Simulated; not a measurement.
Ac2Se in the antiCdI2 structure

The computed numbers are results of LDA, scalar-relativistic (no spin polarisation) in a plane-wave PAW code at 600 eV, 8×8×4 k-mesh, Gaussian smearing of 0.05 eV. The datasets are the program's generated set soft_2.

Space group P-3m1 (No. 164). a = 4.166 Å, b = 4.166 Å, c = 7.271 Å, α = 90.00°, β = 90.00°, γ = 120.00°
```json
{"atom": "Ac", "site": "2d", "symmetry": "3m.", "x": "0.3333", "y": "0.6667", "z": "0.2670"}
{"atom": "Se", "site": "1a", "symmetry": "-3m.", "x": "0.0000", "y": "0.0000", "z": "0.0000"}
```

The start was a prototype's sites filled with these elements, not a measured cell.

Question: Which orbitals carry the states at the Fermi level, and how many states are there?

Answer: Within 0.1 eV of it: Ac 6d 76 %, Ac 5f 8 % (shares among the projected shells). The density of states at the Fermi level is about 4 states/eV per cell, averaged over 0.3 eV.

Density of states (tetrahedra, averaged over 0.5 eV; states/eV per cell of 3 atoms; energy in eV from the Fermi level):

| E (eV) | DOS |
| --- | --- |
| -5.10 | 0.2 |
| -4.60 | 3.8 |
| -4.10 | 4.6 |
| -3.60 | 3.4 |
| -3.10 | 0.0 |
| -2.60 | 0.0 |
| -2.10 | 0.1 |
| -1.60 | 0.7 |
| -1.10 | 2.2 |
| -0.60 | 2.7 |
| -0.10 | 3.7 |
| 0.40 | 3.1 |
| 0.90 | 2.1 |
| 1.40 | 3.1 |
| 1.90 | 4.6 |

A formal count (Ac³⁺, Se²⁻) leaves 4 electrons a formula unit beyond the anions' closed shells. They go into the bands above the anion p states, which fits the metal found.

For elements this heavy, spin–orbit coupling would shift levels and gaps; it isn't included here.

The LDA single point behind this (3 atoms in its input) needed 28 s (wall time) on 4 threads (processor not recorded). The program was a development build.
